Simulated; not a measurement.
Ru:
```
CELL_PARAMETERS angstrom
     -1.59835     1.59835     1.35294
      1.59835    -1.59835     1.35294
      1.59835     1.59835    -1.35294
ATOMIC_POSITIONS crystal
  Ru 0.00000 0.00000 0.00000
```
Starting moments (μB, in the order of the atoms Ru): 0.5.

Relaxed with PBEsol. Special points in fractions of this cell's reciprocal vectors: Γ (0.000, 0.000, 0.000); X (0.000, 0.000, 0.500); M (-0.500, 0.500, 0.500); Z (0.429, 0.429, -0.429); Z0 (-0.429, 0.571, 0.429); P (0.250, 0.250, 0.250); N (0.000, 0.500, 0.000).

### Question
List the band energies nearest the Fermi level at these points for DFT-PBEsol with PAW potentials.

### Answer
In eV from the Fermi level; about four levels below and three above (degenerate sets whole), none deeper than 8.9 eV; … stands for higher levels left out; points with the same levels are listed once.

```
k                      below           above
---  -----------------------  --------------
Γ ↑  -3.88 -2.04 -2.04 -1.58               …
X ↑  -6.16 -3.21 -1.69 -0.50          0.32 …
M ↑              -6.64 -6.27  1.70 1.70 2.20
Z ↑              -6.36 -5.73  0.55 0.55 1.83
P ↑  -4.24 -4.24 -3.26 -0.24          0.86 …
N ↑        -6.37 -5.15 -0.54     1.59 1.81 …
Γ ↓  -3.68 -1.75 -1.75 -1.29               …
X ↓        -6.00 -2.92 -1.42     0.24 0.44 …
M ↓              -6.13 -6.06  2.03 2.03 2.45
Z ↓              -5.84 -5.52  0.85 0.85 2.08
P ↓        -4.01 -4.01 -3.08     0.52 1.19 …
N ↓              -6.10 -4.93  0.12 1.90 1.92
```

Space group I4/mmm (body-centred tetragonal). The start of the workflow was typed in or built on a structure type; neither database checked (COD, Materials Project) lists it. It is not the phase usual at ambient conditions (space group No. 194). Symmetry was held in the PBEsol relaxation; whether a distortion lowers the energy is not shown. The final state is ferromagnetic, chosen from 4 collinear starts compared on coarse meshes (ties went to the first, and starts can fall back to one state), not a proven ground state. Spin–orbit coupling is left out wherever it is not named.

Potentials: the earlier of the program's two PAW sets. The files were generated under PBE; for other functionals the program regenerates the frozen cores, and for LDA and PBEsol the local potential too.
